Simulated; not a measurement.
TaS2:
Space group R3m, hexagonal axes (No. 160); a = b = 3.2999 Å, c = 17.8744 Å, α = β = 90.00°, γ = 120.00°

| atom | site | symmetry | x | y | z |
|---|---|---|---|---|---|
| Ta | 3a | 3m | 0.0000 | 0.0000 | 0.8333 |
| S | 3a | 3m | 0.0000 | 0.0000 | 0.4122 |
| S | 3a | 3m | 0.0000 | 0.0000 | 0.5875 |
(The calculation used a cell of 3 atoms; values per cell refer to that cell.)

Relaxed with PBE+D3(BJ).

Problem. Decompose the optical modes at the zone centre into irreducible representations, and say which are infrared and Raman allowed.

Solution. Point group 3m: Γ_opt = 2A1 + 2E. Infrared: A1, E. Raman: A1, E.

Problem. Assign frequencies (DFPT, plane-wave PAW PBE+D3(BJ)).

Solution. E 229, E 286, A1 354, A1 397 cm⁻¹.

The first step of the workflow began from a Materials Project structure, measured or hypothetical; the Crystallography Open Database copy checked does not list it. It is not the phase usual at ambient conditions (space group No. 164). The cell was relaxed with PBE+D3(BJ) under the symmetry of its start; of distortions, only those at the zone centre were tested. The run is not spin-polarised. With an odd number of electrons in the cell and no spin polarisation, the count alone makes it a metal. As this level gives no gap, phonon frequencies hold no LO–TO term and depend on the k-mesh and smearing (Fermi–Dirac, 0.1 eV here). Scalar-relativistic: spin–orbit coupling is off unless named, which matters more the heavier the elements.

Potentials: the later of the program's two PAW sets.
